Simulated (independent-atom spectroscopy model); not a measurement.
Model calculation of the angle-resolved photoelectron peak ratio of a uniform film on a substrate, with effective attenuation lengths from TPP-2M inelastic mean free paths (nominal band gaps) corrected for elastic scattering by the single-scattering albedo, Dirac-Hartree-Slater cross sections, magic-angle geometry in the dipole approximation. Angles are from the surface normal. Film CoSi₂ (4.7 g/cm³) on SiO₂ (2.2 g/cm³), photon energy 1253.6 eV, peaks Co 2p3/2 (film) and O 1s (substrate).

Attenuation lengths: 0.895 nm for the film peak in the film, 1.26 nm for the substrate peak in the film and 2.05 nm in the substrate.

Problem. The model is R = R∞·[1 − exp(−d/(L_f cos θ))]/exp(−d/(L_s cos θ)), with L_f and L_s the lengths of the film and substrate peaks in the film, and R∞ = 1.014 the ratio of the two bulk signals. How thick is the film?

| emission angle (°) | film/substrate ratio |
| --- | --- |
| 0 | 0.602 |
| 10 | 0.612 |
| 20 | 0.646 |
| 30 | 0.709 |
| 40 | 0.819 |
| 45 | 0.901 |
| 50 | 1.01 |
| 55 | 1.17 |

Solution. d = 0.47 nm. At normal emission 1 − exp(−d/L_f) = 0.409 and exp(−d/L_s) = 0.688, which gives R ≈ 0.602.
